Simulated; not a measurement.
In2O3:
Space group C2/c (No. 15); a = 10.081 Å, b = 6.609 Å, c = 5.876 Å, α = γ = 90.00°, β = 115.68°

| atom | site | symmetry | x | y | z |
|---|---|---|---|---|---|
| In | 8f | 1 | 0.3378 | 0.1027 | 0.4047 |
| O | 8f | 1 | 0.2125 | 0.0946 | 0.6219 |
| O | 4e | 2 | 0.0000 | 0.5405 | 0.2500 |
(The calculation used a cell of 10 atoms; values per cell refer to that cell.)

Relaxed at zero pressure with plane-wave PAW r²SCAN.

Task: The volume is lowered by 9 % and shape and atoms relax at that volume. What pressure results, and how do the axes share the change?

Result: 0.4 GPa; a -7.9 %, b 6.6 %, c -0.7 %; the energy rises by 9 meV/atom.

Task: The gap sampled on the k-mesh is 1.75 eV before. And after?

Result: 1.53 eV.

Task: Give the new structure.

Result: 
Space group C2/c (No. 15); a = 9.285 Å, b = 7.043 Å, c = 5.835 Å, α = γ = 90.00°, β = 122.72°

| atom | site | symmetry | x | y | z |
|---|---|---|---|---|---|
| In | 8f | 1 | 0.3146 | 0.0969 | 0.3781 |
| O | 8f | 1 | 0.1845 | 0.1118 | 0.5914 |
| O | 4e | 2 | 0.0000 | 0.5533 | 0.2500 |

The phase is kept; no other phase was compared at this pressure.

The start of the workflow was typed in or built on a structure type; neither database checked (COD, Materials Project) lists it. It is not the phase usual at ambient conditions (space group No. 206). Symmetry was held in the r²SCAN relaxation; its stability against distortions is not shown here. Spin–orbit coupling is left out wherever it is not named.

Potentials: the earlier of the program's two PAW sets. The files were generated under PBE; for other functionals the program regenerates the frozen cores, and for LDA and PBEsol the local potential too.
